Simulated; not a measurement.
Calculated ¹¹⁹Sn Mössbauer parameters for Sr₄SnN₄

Cell: a Materials Project structure (computed, not necessarily an observed phase), taken as it stands.

Space group P-1 (No. 2); a = 6.4723, b = 6.5340, c = 9.6390 Å, α = 71.38°, β = 79.42°, γ = 67.90°.

| site | Wyckoff | site symmetry | x | y | z |
| --- | --- | --- | --- | --- | --- |
| Sr1 | 2i | 1 | 0.7706 | 0.5772 | 0.1761 |
| Sr3 | 2i | 1 | 0.7416 | 0.2302 | 0.9813 |
| Sr5 | 2i | 1 | 0.7290 | 0.4884 | 0.5695 |
| Sr7 | 2i | 1 | 0.2322 | 0.9567 | 0.6062 |
| Sn | 2i | 1 | 0.7151 | 0.8483 | 0.7567 |
| N11 | 2i | 1 | 0.9797 | 0.7002 | 0.6085 |
| N13 | 2i | 1 | 0.8923 | 0.8327 | 0.9262 |
| N15 | 2i | 1 | 0.5137 | 0.6299 | 0.8057 |
| N17 | 2i | 1 | 0.4935 | 0.8208 | 0.3671 |

One atom of each set is listed.

The numbers come from a DFT calculation (PBE, plane waves and PAW, scalar-relativistic, 420 eV cutoff, Γ-centred 5×5×3 k-points, Fermi–Dirac smearing 0.02 eV).

Isomer shifts (against SnO₂) follow from the electron density at the nucleus, δ = α(ρ − ρ₀), with α = 0.099 mm s⁻¹ a₀³ and ρ₀ = 183191.44 a₀⁻³ from a line fitted to 8 measured compounds at this level of theory (rms miss 0.12 mm/s). ΔE_Q = ½eQV_zz(1 + η²/3)^½ with Q = -0.132 b for the 23.9 keV state.

Task: What would the ¹¹⁹Sn spectrum's parameters be?

Result: 

```
site  atoms         first shell  ρ − ρ₀ (a₀⁻³)  δ (mm/s)  ΔE_Q (mm/s)     η
  Sn      2  4 N at 2.12–2.17 Å            9.9      0.98         0.43  0.47
```

The shift of Sn is between ionic Sn(IV) and covalent tin.

Without spin–orbit coupling (the program notes it for Sn) the gradients can shift by some per cent, and by up to a factor of two, as the program warns.

The run took 1.7 min of wall time (1.7 min of CPU time) and 1.1 GiB at its peak, on 1 thread of Arm Neoverse V2 (aarch64; 8 cores open to the job, memory cap 2.5 GiB, no GPU), a shared host with a load of 0.9 a core.
